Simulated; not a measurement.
# AcTe (CsCl-type structure)

The computed numbers are results of PBEsol, scalar-relativistic (no spin polarisation) in a plane-wave PAW code at 600 eV, Γ-centred 8×8×8 mesh, 0.05 eV Gaussian smearing; PAW files: the program's generated set soft_2.

```
CELL_PARAMETERS angstrom
3.99932 0.00000 0.00000
0.00000 3.99932 0.00000
0.00000 0.00000 3.99932
ATOMIC_POSITIONS crystal
Ac 0.00000 0.00000 0.00000
Te 0.50000 0.50000 0.50000
```

This is a trial structure made by placing the elements on a prototype's sites, so it needn't be the stable form.

The cell above was scaled in volume, its shape and atoms being fixed by the lattice's symmetry. Energies are counted from the cell above.

Cell and atoms are those of this level's equilibrium.

```csv
V (Å³/atom),ΔE (meV/atom),P from the stress (GPa)
30.704,10.17,2.63
31.344,2.48,1.24
31.984,0.00,0.00
32.623,2.23,-1.12
33.263,8.73,-2.14
```

Question: Do the energies and the pressures agree? Compare −ΔE/ΔV between neighbouring points (1 meV/Å³ = 0.1602 GPa) with the mean of their pressures.

Answer: 
| interval (Å³/atom) | −ΔE/ΔV (GPa) | mean P (GPa) |
| --- | --- | --- |
| 30.70 to 31.34 | 1.9 | 1.9 |
| 31.34 to 31.98 | 0.6 | 0.6 |
| 31.98 to 32.62 | -0.6 | -0.6 |
| 32.62 to 33.26 | -1.6 | -1.6 |
They differ by 0.01 GPa at most.

Question: What do the two routes give for V0, B0 and B0′?

Answer: A third-order Birch–Murnaghan fit of the energies: V0 = 31.99 Å³/atom, B0 = 59 GPa, B0′ = 3.9. A polynomial of P in ln V, with B = −dP/d ln V at P = 0: V0 = 31.98 Å³/atom, B0 = 59 GPa, B0′ = 4.1.

B0·V0 = 58.9 GPa × 31.99 Å³ = 11.77 eV/atom sets the scale: near the minimum ΔE ≈ ½ B0 V0 x², with x = V/V0 − 1, and a pressure of 0.6 GPa squeezes the volume by about 1 %. At the ends of the curve: x = −4.0 % predicts 9.5 meV/atom and the run gives 10.2; x = +4.0 % predicts 9.3 meV/atom and the run gives 8.7. The curve is steeper than the parabola on the compressed side and flatter on the expanded side: the bulk modulus rises with pressure.

These numbers lack spin–orbit coupling. The cell is a metal with an odd number of electrons, and spin polarisation wasn't tried.

Time and hardware: 5 of the runs behind this (PBEsol single point; inputs of 2 atoms) took 1.7 to 7 s of wall time each (median 2.2 s), on 4 threads of Arm Neoverse V1. Launch command: `dft run input.yaml --threads 4 --pin off --max-ram 4096MiB --backend cpu --events-out ev --progress --plain --runs-dir out`. The hosts were shared, and the program was a development build.
